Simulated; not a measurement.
ZrO2:
```cif
data_O4Zr2
_chemical_formula_sum 'Zr2 O4'
_space_group_name_H-M_alt 'P 1'
_space_group_IT_number 1
_cell_length_a 3.58447
_cell_length_b 3.58447
_cell_length_c 5.17879
_cell_angle_alpha 90.000
_cell_angle_beta 90.000
_cell_angle_gamma 90.000
loop_
_space_group_symop_operation_xyz
  'x, y, z'
loop_
_atom_site_label
_atom_site_type_symbol
_atom_site_fract_x
_atom_site_fract_y
_atom_site_fract_z
_atom_site_occupancy
Zr1 Zr 0.00000 0.00000 0.00000 1
Zr2 Zr 0.50000 0.50000 0.50000 1
O1 O 0.00000 0.50000 0.29885 1
O2 O 0.00000 0.50000 0.79885 1
O3 O 0.50000 0.00000 0.20115 1
O4 O 0.50000 0.00000 0.70115 1
```

Relaxed with PBEsol.

Give the optical modes at the zone centre with their infrared activity from DFPT, the unnamed program at the PBEsol level (PAW).

Transverse frequencies, without the LO–TO term; a row sums one degenerate level.

```
ω (cm⁻¹)  degeneracy  IR ((D/Å)²/amu)     activity  symmetry
--------  ----------  ---------------  -----------  --------
115                2            44.45           IR        Eu
133                2             0.00  IR-inactive        Eg
282                1             0.00  IR-inactive       A1g
304                1             0.00  IR-inactive       B1g
328                1            47.97           IR       A2u
434                2            91.80           IR        Eu
437                2             0.00  IR-inactive        Eg
585                1             0.00  IR-inactive       B1g
635                2             0.00  IR-inactive        Eg
639                1             0.00  IR-inactive       B2u
```

How high does the top mode go among those that the LO–TO term moves?

723 cm⁻¹ for q along x, 723 cm⁻¹ for q along y, 636 cm⁻¹ for q along z.

Space group P4_2/nmc. This is a known high-temperature phase of the composition, computed here at zero pressure and temperature. Symmetry was held in the PBEsol relaxation; phonons on a q-mesh show no instability. No spin polarisation was allowed.

Potentials: the earlier of the program's two PAW sets. The files were generated under PBE; for other functionals the program regenerates the frozen cores, and for LDA and PBEsol the local potential too.
